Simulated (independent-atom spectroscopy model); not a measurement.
# Hg₂AsCl₂: ion backscattering

Material: Hg₂AsCl₂, density 6.573 g/cm³ (from a DFT-relaxed cell). Simulated ion backscattering from a thin film (Rutherford cross sections with L'Ecuyer screening, mean atomic weights, no energy loss or resonances); ideal resolution, and atoms about as light as the ion give no peak.

Conditions: 2 MeV ⁷Li ions, scattering angle 150°.

```
energy (keV)  assignment  relative intensity  kinematic factor  cross section (b/sr)
         946          Cl                 4.3            0.4728                 0.899
        1409          As                 8.5            0.7043                  3.56
        1755          Hg               100.0            0.8776                  20.8
```
